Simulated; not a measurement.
A starting guess for Fe₂O₃:

```yaml
crystal:
  lattice:
    - [2.43470, 1.40568, 4.43047]
    - [-2.43470, 1.40568, 4.43047]
    - [0.00000, -2.81135, 4.43047]
  atoms:
    - { symbol: Fe, position: [0.35216, 0.35216, 0.35216], spin: 4.0 }
    - { symbol: Fe, position: [0.14784, 0.14784, 0.14784], spin: 4.0 }
    - { symbol: Fe, position: [0.64784, 0.64784, 0.64784], spin: 4.0 }
    - { symbol: Fe, position: [0.85216, 0.85216, 0.85216], spin: 4.0 }
    - { symbol: O, position: [0.55610, 0.94390, 0.25000] }
    - { symbol: O, position: [0.25000, 0.55610, 0.94390] }
    - { symbol: O, position: [0.94390, 0.25000, 0.55610] }
    - { symbol: O, position: [0.44390, 0.05610, 0.75000] }
    - { symbol: O, position: [0.75000, 0.44390, 0.05610] }
    - { symbol: O, position: [0.05610, 0.75000, 0.44390] }
```

Question: What pressure and largest force component does PBEsol (plane waves, PAW) find here?

Answer: -18.8 GPa and 1.03 eV/Å.

Question: Cell and atoms are relaxed under the start's symmetry. What changes?

Answer: The volume shrinks by 7.7 % and the energy changes by -66 meV/atom; space group R-3c. The relaxed cell is a low-spin ferromagnetic metal with 0.93 μB per Fe (started at 4), so this small volume belongs to that state, not to real hematite, a high-spin insulator. Structure at the end of this first relaxation, on a coarse k-mesh:
```yaml
crystal:
  lattice:
    - [2.34974, 1.35662, 4.39233]
    - [-2.34974, 1.35662, 4.39233]
    - [0.00000, -2.71324, 4.39233]
  atoms:
    - { symbol: Fe, position: [0.34535, 0.34535, 0.34535] }
    - { symbol: Fe, position: [0.15465, 0.15465, 0.15465] }
    - { symbol: Fe, position: [0.65465, 0.65465, 0.65465] }
    - { symbol: Fe, position: [0.84535, 0.84535, 0.84535] }
    - { symbol: O, position: [0.56405, 0.93595, 0.25000] }
    - { symbol: O, position: [0.25000, 0.56405, 0.93595] }
    - { symbol: O, position: [0.93595, 0.25000, 0.56405] }
    - { symbol: O, position: [0.43595, 0.06405, 0.75000] }
    - { symbol: O, position: [0.75000, 0.43595, 0.06405] }
    - { symbol: O, position: [0.06405, 0.75000, 0.43595] }
```

Symmetry was held in the PBEsol relaxation. The runs shown start from the moments given; the last run of the workflow is ferromagnetic, chosen from 5 collinear starts compared on coarse meshes at this contracted cell, where all ended with small moments (ties went to the first, and starts can fall back to one state), not a proven ground state. Textbook magnetic order: antiferromagnetic. No Hubbard U is applied.

Potentials: the later of the program's two PAW sets.
